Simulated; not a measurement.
NbB₂:
```xyz
3
Lattice="-1.6159 1.6159 3.0550 1.6159 -1.6159 3.0550 1.6159 1.6159 -3.0550" Properties=species:S:1:pos:R:3 pbc="T T T"
Nb     0.0000     0.0000     0.0000
B      0.0000     0.0000     2.2576
B      0.0000     0.0000     3.8523
```

Relaxed with PBEsol.

Question: Decompose the optical modes at the zone centre into irreducible representations, and say which are infrared and Raman allowed.

Answer: Point group 4/mmm: Γ_opt = A1g + A2u + Eg + Eu. Infrared: A2u, Eu. Raman: A1g, Eg.

Question: Assign frequencies (DFPT, plane-wave PAW PBEsol).

Answer: A2u 411, Eg 422, Eu 477, A1g 1080 cm⁻¹.

Space group I4/mmm (MoSi2 or CaC2 type). The cell is a constructed one: a structure type filled with these elements; neither database checked (COD, Materials Project) lists it. COD files the formula under space group No. 191, so this cell is another polymorph or a model. Its standing as an ambient phase is unchecked. The cell was relaxed with PBEsol under the symmetry of its start; of distortions, only those at the zone centre were tested. The run is not spin-polarised. As this level gives no gap, phonon frequencies hold no LO–TO term and depend on the k-mesh and smearing (Fermi–Dirac, 0.1 eV here).

Potentials: the earlier of the program's two PAW sets. The files were generated under PBE; for other functionals the program regenerates the frozen cores, and for LDA and PBEsol the local potential too.
